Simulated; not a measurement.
A starting guess for AlRu:

```yaml
crystal:
  lattice:
    - [1.52664, -4.64204, 0.00000]
    - [1.52664, 4.64204, 0.00000]
    - [0.00000, 0.00000, 3.83154]
  atoms:
    - { symbol: Al, position: [0.63900, 0.36100, 0.25000] }
    - { symbol: Ru, position: [0.91800, 0.08200, 0.25000] }
    - { symbol: Al, position: [0.36100, 0.63900, 0.75000] }
    - { symbol: Ru, position: [0.08200, 0.91800, 0.75000] }
```

### Question
What pressure and largest force component does DFT-PBEsol with PAW potentials find here?

### Answer
19.3 GPa and 2.04 eV/Å.

### Question
Cell and atoms are relaxed under the start's symmetry. What changes?

### Answer
The volume grows by 0.8 % and the energy changes by -409 meV/atom; space group Cmcm. Structure at the end of this first relaxation, on a coarse k-mesh:
```yaml
crystal:
  lattice:
    - [1.47432, -4.54231, 0.00000]
    - [1.47432, 4.54231, 0.00000]
    - [0.00000, 0.00000, 4.08846]
  atoms:
    - { symbol: Al, position: [0.59274, 0.40726, 0.25000] }
    - { symbol: Ru, position: [0.86318, 0.13682, 0.25000] }
    - { symbol: Al, position: [0.40726, 0.59274, 0.75000] }
    - { symbol: Ru, position: [0.13682, 0.86318, 0.75000] }
```

The start of the workflow was typed in or built on a structure type; neither database checked (COD, Materials Project) lists it. COD files the formula under space group No. 221. Whether it is the stable phase at ambient conditions was not checked. The cell was relaxed with PBEsol under the symmetry of its start; its stability against distortions is not shown here. The run is not spin-polarised.

Potentials: the earlier of the program's two PAW sets. The files were generated under PBE; for other functionals the program regenerates the frozen cores, and for LDA and PBEsol the local potential too.
